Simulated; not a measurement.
ZrSi2 in space group Cmcm (No. 63; Si on 4c, Si on 4c, Zr on 4c) is relaxed with the unnamed program at the PBE level (PAW). What lattice parameters of the conventional cell result?

a = 3.706 Å, b = 14.799 Å, c = 3.677 Å.

Give the free coordinates with the occupied sites.

In one choice of origin and axes:

| atom | site | symmetry | x | y | z |
|---|---|---|---|---|---|
| Si | 4c | m2m | 0.0000 | 0.0531 | 0.2500 |
| Si | 4c | m2m | 0.0000 | 0.2498 | 0.7500 |
| Zr | 4c | m2m | 0.0000 | 0.3946 | 0.2500 |

Is it a metal or does it have a gap at this level?

No gap at this level.

The PBE relaxation kept the symmetry of its start. The run is not spin-polarised. Scalar-relativistic: spin–orbit coupling is off unless named, which matters more the heavier the elements.

Potentials: the later of the program's two PAW sets.
